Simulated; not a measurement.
**Hypothetical CrGe (rock salt), generalised stacking-fault energy along a line**

Hypothetical CrGe (rock salt) is sheared across one {100} plane: the third cell vector gains the shift, so faults repeat every 7.5 Å. The cut lies between planes 2.51 Å apart; the cell height is held.

```xyz
6
Lattice="3.5464 0.0000 0.0000 0.0000 3.5464 0.0000 1.7732 1.7732 7.5231" Properties=species:S:1:pos:R:3 pbc="T T T"
Ge     1.4777     1.4777     6.2692
Ge     1.4777     1.4777     1.2538
Ge     3.2509     3.2509     3.7615
Cr     3.2509     3.2509     6.2692
Cr     3.2509     3.2509     1.2538
Cr     1.4777     1.4777     3.7615
```

In-plane vectors a = (3.546, 0.000) Å, b = (0.000, 3.546) Å, area 12.58 Å². The shift is s times the vector a (length 3.546 Å), so s = 1 restores the start. The shift is rigid: no atom relaxes. γ = [E(shift) − E(0)] / area.

Level of theory: PBE (plane waves to 420 eV, PAW, scalar-relativistic). k mesh 11×11×11 (Γ-centred), Fermi-Dirac smearing 0.05 eV. E is the zero-smearing estimate. Compression counts positive. With partly filled bands, the k mesh leaves noise in γ, roughly 0.02 J/m² as judged from a few cases. Faults lie only 7.5 Å apart, and holding the cell height and the atoms raises γ above its relaxed value. CrGe was placed on the rocksalt prototype; in this space group it isn't among the measured cells at hand, so it is a hypothetical phase, unless it forms under other conditions. CrGe was relaxed with its symmetry unable to fall. Relaxed CrGe ends ferromagnetic. The magnetic order is the one the run started from; other orders were not tried. γ is measured from zero shift.

| s | γ (meV/Å²) | moment (μB/cell) | σ normal to the fault (GPa) |
|---|---|---|---|
| 0.000 | 0 | 6.40 | 0.0 |
| 0.083 | -1 | 6.42 | -0.3 |
| 0.167 | -3 | 6.49 | -1.2 |
| 0.250 | -5 | 6.55 | -2.5 |
| 0.333 | -6 | 6.59 | -3.8 |
| 0.417 | -6 | 6.75 | -4.6 |
| 0.500 | -7 | 6.84 | -4.9 |
| 0.583 | -6 | 6.75 | -4.6 |
| 0.667 | -6 | 6.59 | -3.8 |
| 0.750 | -5 | 6.55 | -2.5 |
| 0.833 | -3 | 6.49 | -1.2 |
| 0.917 | -1 | 6.42 | -0.3 |

Read from the data:

The lowest computed γ on the line is -7 meV/Å², at s = 0.500. The unshifted crystal is the highest point: every computed shift lowers the energy, so in this ferromagnetic state the rock-salt stacking is unstable against this slip.

(The slope of γ gives the shear force per area between the displaced halves; near zero shift its curvature is an elastic stiffness.)
